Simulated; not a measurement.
GaO2:
```yaml
crystal:
  lattice:
    - [0.00000, 3.75245, 4.69156]
    - [3.54051, 0.00000, 4.69156]
    - [3.54051, 3.75245, 0.00000]
  atoms:
    - { symbol: Ga, position: [0.04083, 0.45917, 0.04083] }
    - { symbol: Ga, position: [0.45917, 0.04083, 0.45917] }
    - { symbol: Ga, position: [0.20917, 0.79083, 0.20917] }
    - { symbol: Ga, position: [0.79083, 0.20917, 0.79083] }
    - { symbol: O, position: [0.38466, 0.38466, 0.11534] }
    - { symbol: O, position: [0.11534, 0.11534, 0.38466] }
    - { symbol: O, position: [0.86534, 0.86534, 0.13466] }
    - { symbol: O, position: [0.13466, 0.13466, 0.86534] }
    - { symbol: O, position: [0.12500, 0.62500, 0.62500] }
    - { symbol: O, position: [0.62500, 0.12500, 0.62500] }
    - { symbol: O, position: [0.62500, 0.62500, 0.62500] }
    - { symbol: O, position: [0.62500, 0.62500, 0.12500] }
```
The run is spin-polarised; directions of the spins, atom by atom: 0 0 0 0 ↑ ↑ ↑ ↑ ↑ ↑ ↑ ↑ (about 0.22 μB on the first four O atoms, 0.83 μB on the last four).

Relaxed with PBE. Special points in fractions of this cell's reciprocal vectors: Γ (0.000, 0.000, 0.000); Y (0.500, 0.000, 0.500); C0 (0.500, 0.170, 0.670); A0 (0.500, 0.830, 0.330); Z (0.500, 0.500, 0.000); B0 (0.871, 0.500, 0.371); D0 (0.129, 0.500, 0.629); T (0.000, 0.500, 0.500); G0 (0.202, 0.702, 0.500); H0 (0.798, 0.298, 0.500); L (0.500, 0.500, 0.500).

List the band energies nearest the Fermi level at these points for PBE in a plane-wave PAW code.

In eV from the Fermi level; about four levels below and three above (degenerate sets whole), none deeper than 8.9 eV; points with the same levels are listed once.

```tsv
k	below	above
Γ ↑	-0.55 -0.43 -0.31 -0.18	2.69 5.98 6.96
Y ↑	-1.43 -1.43 -1.43 -1.43 -0.60 -0.60	5.75 5.75 7.14 7.14
C0 ↑	-0.95 -0.95 -0.58 -0.58	5.77 5.77 6.88 6.88
Z ↑	-0.52 -0.52 -0.33 -0.33	5.41 5.41 6.03 6.03
B0 ↑	-1.10 -1.10 -0.68 -0.68	6.15 6.15 6.51 6.51
T ↑	-1.37 -1.37 -0.71 -0.71	6.31 6.31 6.56 6.56
G0 ↑	-1.15 -1.15 -0.76 -0.76	6.07 6.07 6.78 6.78
L ↑	-0.96 -0.56 -0.51 -0.41	5.18 5.54 6.45
Γ ↓	-0.66 -0.63 -0.34 -0.22	0.18 0.24 0.54
Y ↓	-0.66 -0.66 -0.28 -0.28	0.04 0.04 0.43 0.43
C0 ↓	-0.65 -0.65 -0.27 -0.27	0.34 0.34 0.53 0.53
Z ↓	-0.34 -0.34 -0.12 -0.12	0.31 0.31 1.26 1.26
B0 ↓	-0.69 -0.69 -0.52 -0.52	0.36 0.36 0.47 0.47
T ↓	-0.78 -0.78 -0.36 -0.36	0.01 0.01 0.49 0.49
G0 ↓	-0.07 -0.07 -0.02 -0.02	0.36 0.36 6.30 6.30
L ↓	-0.55 -0.45 -0.26 -0.20	0.15 0.31 0.43
```

Space group Fddd. The workflow started from a Materials Project entry (that database holds measured and hypothetical structures alike); the Crystallography Open Database copy checked does not list it. Whether it is the stable phase at ambient conditions was not checked. Symmetry was held in the PBE relaxation; its stability against distortions is not shown here. The final state is ferromagnetic, chosen from 2 collinear starts compared on coarse meshes (ties went to the first, and starts can fall back to one state), not a proven ground state. No Hubbard U is applied. Scalar-relativistic: spin–orbit coupling is off unless named, which matters more the heavier the elements.

Potentials: the later of the program's two PAW sets.
